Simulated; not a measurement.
## CaC2-type AcC2

Computed with an electronic-structure code (plane waves, PAW, 600 eV cutoff): r²SCAN, scalar-relativistic, no spin polarisation, 12×12×12 k-mesh, Gaussian smearing of 0.05 eV; PAW files: the program's generated set soft_2.

```cif
data_structure
_symmetry_space_group_name_H-M 'P 1'
_symmetry_Int_Tables_number 1
_cell_length_a 4.4664
_cell_length_b 4.4664
_cell_length_c 4.4664
_cell_angle_alpha 125.383
_cell_angle_beta 125.383
_cell_angle_gamma 80.905
_cell_volume 57.08
loop_
_atom_site_label
_atom_site_type_symbol
_atom_site_fract_x
_atom_site_fract_y
_atom_site_fract_z
_atom_site_occupancy
Ac1 Ac 0.00000 0.00000 0.00000 1
C1 C 0.40521 0.40521 0.00000 1
C2 C 0.59479 0.59479 0.00000 1
```

The start was a prototype's sites filled with these elements, not a measured cell.

The cell above was scaled in volume, and shape and atoms were relaxed at each volume within its symmetry. Energies are counted from the cell above.

Cell and atoms are those of this level's equilibrium.

```tsv
V (Å³/atom)	ΔE (meV/atom)	P (GPa)
18.27	8.8	3.8
18.65	?	?
19.03	0.0	0.0
19.41	2.0	-1.6
19.79	7.6	-3.1
20.36	22.0	-5.0
```

Question: Fill in the withheld row.

Answer: ΔE (meV/atom): 2.1, P (GPa): 1.8.

Question: What do the points give for the equilibrium volume, the bulk modulus and its pressure derivative (third-order Birch–Murnaghan)?

Answer: V0 = 19.03 Å³/atom, B0 = 86 GPa, B0′ = 4.5.

B0·V0 = 85.7 GPa × 19.03 Å³ = 10.18 eV/atom sets the scale: near the minimum ΔE ≈ ½ B0 V0 x², with x = V/V0 − 1, and a pressure of 0.9 GPa squeezes the volume by about 1 %. At the ends of the curve: x = −4.0 % predicts 8.1 meV/atom and the run gives 8.8; x = +7.0 % predicts 24.9 meV/atom and the run gives 22.0. Compression costs more and expansion less than the parabola says, since the crystal stiffens as it shrinks; B0′ measures that.

For elements this heavy, spin–orbit coupling would shift levels and gaps; it isn't included here. The cell is a metal with an odd number of electrons, and spin polarisation wasn't tried.

Wall time of the runs with 3 atoms in the input, where recorded: r2SCAN single point, 51 s; r2SCAN fixed-volume relaxation (5 runs), 48 to 62 s each. They ran on 4 threads (processor not recorded). The times give a sense of scale, and aren't a controlled comparison. The program was a development build.
